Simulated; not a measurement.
ZrO$_{2}$ in space group Pnma (No. 62; Zr on 4c, O on 4c, O on 4c), DFT-PBEsol with PAW potentials. The conduction-band minimum lies at Γ, with 1 equivalent valley. Second derivatives d²E/dk² of the lowest band at one valley (eV·Å²), along Cartesian directions:

| direction | d²E/dk² |
|---|---|
| [100] | 5.201 |
| [010] | 2.203 |
| [001] | 7.198 |
| [110] | 3.696 |
| [101] | 6.199 |
| [011] | 4.698 |

Q: Find the principal effective masses, the density-of-states mass and the conductivity mass.

A: Off-diagonal terms follow from H_xy = H[110] − (H_xx + H_yy)/2, and m*/mₑ = 7.620 eV·Å² over each eigenvalue: 1.1, 1.5, 3.5. One valley's DOS mass (m₁m₂m₃)^(1/3) = 1.8, conductivity mass 3/(Σ 1/mᵢ) = 1.6 mₑ.

Q: What effective density of states Nc follows at 300 K for parabolic valleys?

A: Nc = 2.509e19 × 1 × (1.8)^(3/2) ≈ 6.1e19 cm⁻³.

The workflow started from a Materials Project entry (that database holds measured and hypothetical structures alike); the Crystallography Open Database copy checked does not list it. It is not the phase usual at ambient conditions (space group No. 14). The cell was relaxed with PBEsol under the symmetry of its start; its stability against distortions is not shown here. No spin polarisation was allowed. Scalar-relativistic: spin–orbit coupling is off unless named, which matters more the heavier the elements.

Potentials: the later of the program's two PAW sets.

Edges and masses are those of Kohn–Sham bands, whose gap is no quasiparticle gap.
